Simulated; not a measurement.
### Question
Nd (dhcp (α-La type), P6_3/mmc) is relaxed with PBE+D3(BJ) in a plane-wave PAW code. What lattice parameters of the conventional cell result?

### Answer
a = 3.545 Å, c = 11.292 Å.

The PBE+D3(BJ) relaxation kept the symmetry of its start. Magnetic state: ferromagnetic, the only order run, not a proven ground state. The 4f shell is in the valence, and the state reached may lie above the lowest one. No Hubbard U is applied. The pairwise dispersion correction was not fitted to metals. Axis ratios of metals converge slowly with the k-mesh, so a and c are less sure than the volume. Spin–orbit coupling is left out wherever it is not named.

Potentials: the later of the program's two PAW sets.
